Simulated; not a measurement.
ZnCu (CsCl type, Pm-3m) under volume change, DFT-LDA with PAW potentials, scaled uniformly.

```json
[
 {"V (Å³/atom)": "10.747", "E − E(relaxed) (meV/atom)": "?", "P (GPa)": "?"},
 {"V (Å³/atom)": "11.102", "E − E(relaxed) (meV/atom)": "23.2", "P (GPa)": "11.18"},
 {"V (Å³/atom)": "11.456", "E − E(relaxed) (meV/atom)": "5.5", "P (GPa)": "5.09"},
 {"V (Å³/atom)": "11.810", "E − E(relaxed) (meV/atom)": "0.0", "P (GPa)": "0.00"},
 {"V (Å³/atom)": "12.164", "E − E(relaxed) (meV/atom)": "4.8", "P (GPa)": "-4.25"},
 {"V (Å³/atom)": "12.519", "E − E(relaxed) (meV/atom)": "?", "P (GPa)": "?"},
 {"V (Å³/atom)": "12.873", "E − E(relaxed) (meV/atom)": "38.9", "P (GPa)": "-10.77"}
]
```

**Question.** Fill in the missing entries.

**Answer.** 
- 10.747, E − E(relaxed) (meV/atom): 55.8
- 10.747, P (GPa): 18.45
- 12.519, E − E(relaxed) (meV/atom): 18.3
- 12.519, P (GPa): -7.81

**Question.** What does a third-order Birch–Murnaghan fit give for V₀, B₀ and B′?

**Answer.** V₀ = 11.81 Å³/atom, B₀ = 155 GPa, B′ = 5.0.

The cell was relaxed with LDA under the symmetry of its start. No spin polarisation was allowed.

Potentials: the earlier of the program's two PAW sets. The files were generated under PBE; for other functionals the program regenerates the frozen cores, and for LDA and PBEsol the local potential too.
